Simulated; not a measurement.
Values for one crystal, relaxed and computed with an electronic-structure code at the r²SCAN level (PAW); other levels are named.

| Item | Result |
|---|---|
| Volume per atom | 18.91 Å³ |
| Electronic character | metallic (no gap) |
| Formation energy from the elements (no fitted shifts) | -0.27 eV/atom |
| Bulk modulus (Birch–Murnaghan fit) | 65.0 GPa |
| Density of states at the Fermi level | 0.59 states/eV per atom (mean over ±0.08 eV) |
| Pressure derivative B′ | 5.2 |

### Question
Which compound is it?
(A) NiSb, NiAs type
(B) NiTe2, CdI2 type
(C) PbS, P-6m2 (Pb on 1a, S on 1f)
(D) Ni3Pb2Se2, R-3m (Ni on 9d, Se on 6c, Pb on 3b, Pb on 3a)

### Answer
D, Ni3Pb2Se2, R-3m (Ni on 9d, Se on 6c, Pb on 3b, Pb on 3a)

The workflow started from an entry of the Crystallography Open Database (COD). Whether it is the stable phase at ambient conditions was not checked. The r²SCAN relaxation kept the symmetry of its start; whether a distortion lowers the energy is not shown. The workflow began spin-polarised and lost its moments. The references are the lowest solids computed at this level, not always the standard phases. Scalar-relativistic: spin–orbit coupling is off unless named, which matters more the heavier the elements.

Potentials: the later of the program's two PAW sets.
